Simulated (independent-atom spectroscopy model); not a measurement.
SrCdSiS₄: photoelectron survey

Material: SrCdSiS₄, density 3.559 g/cm³ (from a cell in the Crystallography Open Database). Simulated survey. Each area is atoms × Dirac-Hartree-Slater cross section × dipole angular factor (unpolarised light) × TPP-2M mean free path, with flat transmission and tabulated elemental binding energies, so there are no chemical shifts. The TPP-2M gap parameter is set to 0, which shortens the paths if the solid is an insulator. At this photon energy non-dipole terms are ignored and TPP-2M is extrapolated. Listed are full shells bound by more than 14 eV, with kinetic energy above 150 eV and area above 1 % of the strongest (a doublet is listed only if both partners pass the cuts on binding and kinetic energy, and then whole if its stronger partner passes 1 %); Auger lines and the 2s levels of N, O and F are left out, and shallow levels are bands in real solids.

Conditions: photon energy 9251.7 eV, 45° between source and analyser.

```
binding energy (eV)  assignment  relative intensity
               38.9       Sr 4s                 1.0
               63.9       Cd 4p                 5.0
              109.8       Cd 4s                 2.9
              149.7       Si 2s                 1.2
              162.5     S 2p3/2                 1.5
              163.6     S 2p1/2                0.76
              230.9        S 2s                 8.6
              270.0    Sr 3p3/2                 6.0
              280.3    Sr 3p1/2                 3.4
              358.7       Sr 3s                 6.8
              405.2    Cd 3d5/2                 4.0
              411.9    Cd 3d3/2                 2.8
              618.4    Cd 3p3/2                17.6
              652.6    Cd 3p1/2                10.2
              772.0       Cd 3s                13.8
             1839.0       Si 1s                16.0
             1940.0    Sr 2p3/2                33.8
             2007.0    Sr 2p1/2                19.0
             2216.0       Sr 2s                33.3
             2472.0        S 1s               100.0
             3538.0    Cd 2p3/2                78.2
             3727.0    Cd 2p1/2                44.6
             4018.0       Cd 2s                46.9
```
